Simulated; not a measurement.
SnSe (rock salt)

```xyz
2
Lattice="0.0000 3.0304 3.0304 3.0304 0.0000 3.0304 3.0304 3.0304 0.0000" Properties=species:S:1:pos:R:3 pbc="T T T"
Sn     3.0304     3.0304     3.0304
Se     0.0000     0.0000     0.0000
```

The slice is a {111} plane (indices of the conventional cell) through the point (0.000, 0.000, 0.000) (fractional), spanned by u = [100] and v = [-1 2 0] in vectors of this cell: u (4.29 Å) and v (7.42 Å, at 90° to u). It covers one period; positions are fractions (u, v).

Computed with PBE (plane waves to 420 eV, PAW, scalar-relativistic). k mesh 9×9×9. Inside the PAW spheres the values are not all-electron values, and peaks at nuclei hang on which shells count as valence. At this level the bands of SnSe touch or barely overlap. SnSe was relaxed with its symmetry unable to fall. The relaxation of SnSe began in P3_121 and ended in this group. This is one of several known forms of SnSe; the measured ambient cells at hand have space group No. 62.

Task: Predict the map of the electron localisation function (ELF) on the slice.

Result: 
```
|xxxx88999977220000002277999988xx|
|77889999885522000000225588999988|
|99999999774411000000114477999999|
|99998877442200000000002244778899|
|77776644110000000000000011446677|
|33332211000000000000000000112233|
|11000000000000001100000000000000|
|00000000001122333333221100000000|
|00000000114466777777664411000000|
|00000022447788999999887744220000|
|00001144779999999999999977441100|
|00002255889999887788999988552200|
|00002277999988xxxxxx889999772200|
|00003377999977xxxxxx779999773300|
|00002277999988xxxxxx889999772200|
|00002255889999887788999988552200|
|00001144779999999999999977441100|
|00000022447788999999887744220000|
|00000000114466777777664411000000|
|00000000001122333333221100000000|
|11000000000000001100000000000000|
|33332211000000000000000000112233|
|77776644110000000000000011446677|
|99998877442200000000002244778899|
|99999999774411000000114477999999|
|77889999885522000000225588999988|
|xxxx88999977220000002277999988xx|
|xxxx77999977330000003377999977xx|
```
Scale: ten equal steps from 0.06 (start of '0') to 0.79 (end of '9'), in the order '0123456789'. Values: electron localisation function (ELF). The map has 16 points along u (two characters each, u = 0 at the left) and 28 along v (v = 0 in the bottom row). Points within 0.5 Å of a nucleus are blanked (x), as the pseudised field means little there.
